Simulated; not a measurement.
The relaxed structure here is a generated cell of Mg2Ge: the first start was made by placing the elements on the sites of a structure type, and the end was not matched to a known phase here, so it may be hypothetical.

A relaxed structure of Mg$_{2}$Ge. All values below come from PBEsol (plane waves to 420 eV, PAW, scalar-relativistic).

```
CELL_PARAMETERS angstrom
      5.20630     0.00000     0.00000
     -2.60315     4.50878     0.00000
      0.00000     0.00000     7.58196
ATOMIC_POSITIONS crystal
  Ge 0.50000 0.00000 0.00000
  Ge 0.50000 0.50000 0.33333
  Ge 0.00000 0.50000 0.66667
  Mg 0.17313 0.34626 0.00000
  Mg 0.82687 0.17313 0.33333
  Mg 0.65374 0.82687 0.66667
  Mg 0.82687 0.65374 0.00000
  Mg 0.17313 0.82687 0.33333
  Mg 0.34626 0.17313 0.66667
```

Task: Determine the symmetry and give the standard cell with its independent sites.

Result: Space group P6₂22 (No. 180); a = b = 5.206 Å, c = 7.582 Å, α = β = 90.00°, γ = 120.00°

```tsv
atom	site	symmetry	x	y	z
Ge	3c	222	0.5000	0.0000	0.0000
Mg	6i	..2	0.1731	0.3463	0.0000
```

This is the AFLOW prototype AB2_hP9_180_d_j (C40, as in CrSi2).

Task: Give the shortest distances between elements (the closest pairs, up to four, under 3.6 Å).

Result: Ge–Mg 2.93 Å; Mg–Mg 2.95 Å.

```json
{
  "volume_per_atom": "19.78 Å³",
  "density": "3.39 g/cm³",
  "band_gap": "zero (metallic)",
  "Density of states at the Fermi level": "about 0.25 states/eV/atom (0.05 eV Fermi–Dirac broadening, 10×10×6 k-mesh)"
}
```

No spin polarisation in the result.

The run could not lose the symmetry of its start: the end is stationary, and may be a saddle point rather than a minimum.
